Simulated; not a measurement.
**LaCo2: reading a single point**

```xyz
3
Lattice="2.1410 3.6759 0.0208 -2.1308 3.6700 0.0171 0.0032 0.0192 3.7469" Properties=species:S:1:pos:R:3 pbc="T T T"
La   -1.8923    3.7040    3.7412
Co   -0.0008    2.4383    1.7807
Co    0.0233    4.8226    1.8637
```

Method: PBE, spin-orbit coupling; PAW, plane waves to 420 eV, 5×5×5 (shifted by 0.5, 0, 0 steps) mesh, fermi-dirac occupations (width 0.1 eV), atoms fixed.

Magnetic state (reached from a saved solution, and it need not be the lowest): Co2 along (0.50, 0.87, 0.00), Co3 along (0.50, 0.86, 0.00).

**Formation energy.** 0.11 eV an atom against the elements' usual phases (free molecules for gases, crystals otherwise, with no correction for O₂ or N₂), so at this geometry it isn't bound against them. Relaxing would lower it.
**Forces.** The largest is on La1: 0.74 eV/Å, components (-0.68, -0.17, -0.23). It makes 134° with the line to a nearest neighbour, Co2 at 2.89 Å, pointing away from it.
**Stress.** The pressure is -2.1 GPa (compression positive), so with the atoms held at these fractions the cell would first shrink. The principal stresses -6.4, -6.0, 6.1 GPa differ, so its shape would change too.
**Electronic structure.** It is a metal, with about 4.6 states/eV a cell as the mean within 0.25 eV of the Fermi level, mostly Co d (78 %).

Origin: a cell with some sites substituted, so it need not be a known compound. Caveats: the k mesh is coarse if the cell is a metal; the SCF threshold is loose for a stress.

Run time: the run behind this (3 atoms in its input) took 3.1 min of wall time on 2 threads of Arm Neoverse V1, with a peak memory of 1.1 GiB. Command: `dft run input.yaml --threads 2 --pin off --max-ram 5120MiB --backend cpu --events-out ev --progress --plain --runs-dir out`. The host was shared, and the program was a development build.
